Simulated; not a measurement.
Formation energies at 0 K from PBE (plane waves, PAW), against the elements in the same set-up, with no fitted corrections:

```json
[
 {"phase": "CoC, rock salt", "ΔH_f (eV/atom)": "0.804"},
 {"phase": "Co3C, Fm-3m (C on 4a, Co on 4b, Co on 8c)", "ΔH_f (eV/atom)": "0.932"},
 {"phase": "Co2C, P-3m1 (C on 1a, Co on 2d)", "ΔH_f (eV/atom)": "0.282"},
 {"phase": "CoC6, Amm2 (Pearson symbol oS14)", "ΔH_f (eV/atom)": "0.430"}
]
```

All four compounds lie above the elements. For CoC6, Amm2 (Pearson symbol oS14), the lowest competing mixture is therefore 0.86 C + 0.14 Co (fractions of atoms) at 0.000 eV/atom, so it lies 430 meV/atom above it and is unstable against decomposition. The full set behind this holds at least three quarters of the ordered compounds of these elements in the selection from the Crystallography Open Database that was checked; others could only increase this distance, not make CoC6 stable.

Spin orders computed, not proven ground states: CoC6, Amm2 (Pearson symbol oS14) ferromagnetic; CoC, rock salt ferromagnetic; Co3C, Fm-3m (C on 4a, Co on 4b, Co on 8c) ferromagnetic. Constructed cells (a structure type filled with these elements, in neither database checked): Co3C, Fm-3m (C on 4a, Co on 4b, Co on 8c); Co2C, P-3m1 (C on 1a, Co on 2d). Typed or built starts, not in the databases checked: CoC6, Amm2 (Pearson symbol oS14); CoC, rock salt. Began spin-polarised and lost the moments: Co2C, P-3m1 (C on 1a, Co on 2d). All cells were relaxed under the symmetry of their starts (and spin orders); stability against distortions was not tested throughout.

Potentials: the earlier of the program's two PAW sets.

Formation energies count from the lowest solids of the elements computed at the same level, not from gases.
